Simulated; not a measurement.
MgSe (rock salt) was relaxed and computed twice (plane waves, PAW), once with HSE06 and once with PBE.

```json
[
 {"": "cell", "run 1": "a = 5.4655 Å, b = 5.4655 Å, c = 5.4655 Å, α = 90.00°, β = 90.00°, γ = 90.00°", "run 2": "a = b = c = 5.5084 Å, α = β = γ = 90.00°"},
 {"": "gap (eV)", "run 1": "2.66", "run 2": "1.77"},
 {"": "B₀ by P(V) fit (GPa)", "run 1": "66.2", "run 2": "60.6"}
]
```

Question: Which run used which functional?

Answer: Run 1 is HSE06, run 2 is PBE.

All cells were relaxed under the symmetry of their starts (and spin orders); stability against distortions was not tested throughout. Spin–orbit coupling is left out wherever it is not named.

Potentials: the later of the program's two PAW sets.

The program is a plane-wave DFT code.
